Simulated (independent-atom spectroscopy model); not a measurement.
**Angle-resolved photoemission from 3.6 nm ZrO₂ on MgO**

Model calculation of the angle-resolved photoelectron peak ratio of a uniform film on a substrate, with effective attenuation lengths from TPP-2M inelastic mean free paths (nominal band gaps) corrected for elastic scattering by the single-scattering albedo, Dirac-Hartree-Slater cross sections, magic-angle geometry in the dipole approximation. Angles are from the surface normal. Film ZrO₂ (5.6 g/cm³) on MgO (3.58 g/cm³), photon energy 5414.7 eV, peaks Zr 2p3/2 (film) and Mg 1s (substrate).

Attenuation lengths: 4.45 nm for the film peak in the film, 5.56 nm for the substrate peak in the film and 7.19 nm in the substrate.

The ratio is R = R∞·[1 − exp(−d/(L_f cos θ))]/exp(−d/(L_s cos θ)), with L_f and L_s the first two lengths and R∞ = 1.495 the ratio of the bulk signals, which holds the third.

| emission angle (°) | film/substrate ratio |
| --- | --- |
| 0 | 1.58 |
| 10 | 1.62 |
| 20 | 1.72 |
| 30 | 1.92 |
| 40 | 2.27 |
| 45 | 2.55 |
| 50 | 2.93 |
| 55 | 3.49 |
